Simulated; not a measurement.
**Is this CaBe6 stable against decomposition?**

All numbers below come from an electronic-structure code, DFT PBE, scalar-relativistic, plane waves, PAW. All cells share a 420 eV cutoff and Γ-centred k meshes spaced at most about 0.3 Å⁻¹ (about 0.25 or finer for metals, 2π included). No spin polarisation.

The zero of energy is the elements' standard structures at the same level; no fitted shifts are applied.

All energies are static (0 K, no zero-point motion).

The competitors are the elements and 2 reference phases of this chemical system (from databases or known types: CaBe, CaBe13), relaxed at the same level; other known phases may be missing.

The candidate was reached from: EuB6 type (Pm-3m).

```xyz
7
Lattice="4.8909 0.0000 0.0000 0.0000 4.8909 0.0000 0.0000 0.0000 4.8909" Properties=species:S:1:pos:R:3 pbc="T T T"
Ca    0.0000    0.0000    0.0000
Be    0.9681    2.4455    2.4455
Be    2.4455    0.9681    2.4455
Be    3.9228    2.4455    2.4455
Be    2.4455    3.9228    2.4455
Be    2.4455    2.4455    0.9681
Be    2.4455    2.4455    3.9228
```

Question: Into what would it decompose?

Answer: Its formation energy is 0.812 eV/atom. The lowest competing mixture at this composition is this:

| phase | space group | source | share of atoms | ΔE_f (eV/atom) |
| --- | --- | --- | --- | --- |
| Ca | - | element | 0.0769 | 0.000 |
| CaBe13 | Fm-3c (No. 226) | Materials Project | 0.9231 | -0.095 |

The mixture lies at -0.088 eV/atom, and the candidate lies 0.90 eV/atom above it. The candidate matches no cell in the subsets of the Crystallography Open Database and the Materials Project at hand. The margin is far too high for a likely synthesis.
